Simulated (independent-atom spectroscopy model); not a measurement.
# Angle-resolved photoemission from 3.1 nm HfN on Si

Simulated: angle-resolved photoelectron peak ratio of a uniform film on a substrate, with effective attenuation lengths from TPP-2M inelastic mean free paths (nominal band gaps) corrected for elastic scattering by the single-scattering albedo, Dirac-Hartree-Slater cross sections, magic-angle geometry in the dipole approximation. Angles are from the surface normal. Film HfN (12.97 g/cm³) on Si (2.33 g/cm³), photon energy 1486.7 eV, peaks Hf 4d5/2 (film) and Si 2s (substrate).

Attenuation lengths: 1.50 nm for the film peak in the film, 1.56 nm for the substrate peak in the film and 2.75 nm in the substrate.

The ratio is R = R∞·[1 − exp(−d/(L_f cos θ))]/exp(−d/(L_s cos θ)), with L_f and L_s the first two lengths and R∞ = 4.094 the ratio of the bulk signals, which holds the third.

```csv
emission angle (°),film/substrate ratio
0,26.3
10,27.2
20,30.4
30,37.2
40,51.5
45,64.9
50,87.3
55,129
```
